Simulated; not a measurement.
Mg (9R (Sm type), R-3m) under volume change, LDA in a plane-wave PAW code, shape and atoms relaxed at each volume.

```tsv
V (Å³/atom)	E − E(relaxed) (meV/atom)	P (GPa)
19.703	25.4	4.51
20.353	10.7	2.77
21.003	2.5	1.28
21.652	0.0	0.00
22.302	2.3	-1.10
22.951	8.7	-2.05
23.601	18.7	-2.86
```

**Question.** What does a third-order Birch–Murnaghan fit give for V₀, B₀ and B′?

**Answer.** V₀ = 21.65 Å³/atom, B₀ = 39.5 GPa, B′ = 4.0.

The workflow started from a Materials Project entry (that database holds measured and hypothetical structures alike); the Crystallography Open Database copy checked does not list it. It is not the phase usual at ambient conditions (space group No. 194). The cell was relaxed with LDA under the symmetry of its start; its stability against distortions is not shown here.

Potentials: the earlier of the program's two PAW sets. The files were generated under PBE; for other functionals the program regenerates the frozen cores, and for LDA and PBEsol the local potential too.
